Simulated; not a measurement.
Consider the following.

AlCrB:
```cif
data_Al2B2Cr2
_chemical_formula_sum 'Al2 B2 Cr2'
_space_group_name_H-M_alt 'P 1'
_space_group_IT_number 1
_cell_length_a 7.07282
_cell_length_b 7.07282
_cell_length_c 2.94596
_cell_angle_alpha 90.000
_cell_angle_beta 90.000
_cell_angle_gamma 155.787
loop_
_space_group_symop_operation_xyz
  'x, y, z'
loop_
_atom_site_label
_atom_site_type_symbol
_atom_site_fract_x
_atom_site_fract_y
_atom_site_fract_z
_atom_site_occupancy
Al1 Al 0.69102 0.30898 0.25000 1
Al2 Al 0.30898 0.69102 0.75000 1
B1 B 0.46745 0.53255 0.75000 1
B2 B 0.53255 0.46745 0.25000 1
Cr1 Cr 0.08370 0.91630 0.75000 1
Cr2 Cr 0.91630 0.08370 0.25000 1
```

This is the PBEsol-relaxed structure.

All from plane-wave PAW PBEsol, unless another level is named. Predict the electronic character.

metallic (no gap).

Give the density of states at the Fermi level.

0.33 states/eV per atom (mean over ±0.08 eV).

What about the formation energy from the elements (no fitted shifts)?

-0.41 eV/atom.

Space group Cmcm. The start of the workflow was typed in or built on a structure type; neither database checked (COD, Materials Project) lists it. Its standing as an ambient phase is unchecked. The cell was relaxed with PBEsol under the symmetry of its start; its stability against distortions is not shown here. The workflow began spin-polarised and lost its moments. The references are the lowest solids computed at this level, not always the standard phases.

Potentials: the earlier of the program's two PAW sets. The files were generated under PBE; for other functionals the program regenerates the frozen cores, and for LDA and PBEsol the local potential too.
